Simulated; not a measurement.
A: WC (WC type, space group P-6m2), a = 2.8985 Å, b = 2.8985 Å, c = 2.8277 Å, α = 90.00°, β = 90.00°, γ = 120.00°
B: CrCuO2 (delafossite type, space group R-3m), a = b = 2.964 Å, c = 16.920 Å, α = β = 90.00°, γ = 120.00°
C: InAgSe₂ (chalcopyrite), a = b = 6.0605 Å, c = 11.8860 Å, α = β = γ = 90.00°
D: CoSn (CoSn type, space group P6/mmm), a = 5.218 Å, b = 5.218 Å, c = 4.172 Å, α = 90.00°, β = 90.00°, γ = 120.00°

Scan: energy against volume (even scaling of the relaxed cell, symmetry kept). One method and one kind of scan serve all of them; meshes and ranges differ. All were relaxed with their symmetry unable to fall. CoSn is run without spin polarisation. CrCuO2 is run spin-polarised and with no Hubbard U. Relaxed CrCuO2 ends ferromagnetic. Relaxed InAgSe2 has the space group of a phase filed in the COD or a table of measured cells, and wasn't matched to it further. Spin-orbit coupling is left out. WC is run without spin polarisation. Other magnetic orders were not checked, so this need not be the ground state. (This holds for the magnetic or f-shell members.)

Task: Order them by bulk modulus at fixed cell shape (fitted) (highest first) at the level PBEsol (plane waves to 420 eV, PAW, scalar-relativistic).

Result: A (409 GPa), B (190 GPa), D (146 GPa), C (53.9 GPa)

(A scan under strain: stresses follow from slopes of the energy per volume, elastic moduli from its curvatures.)
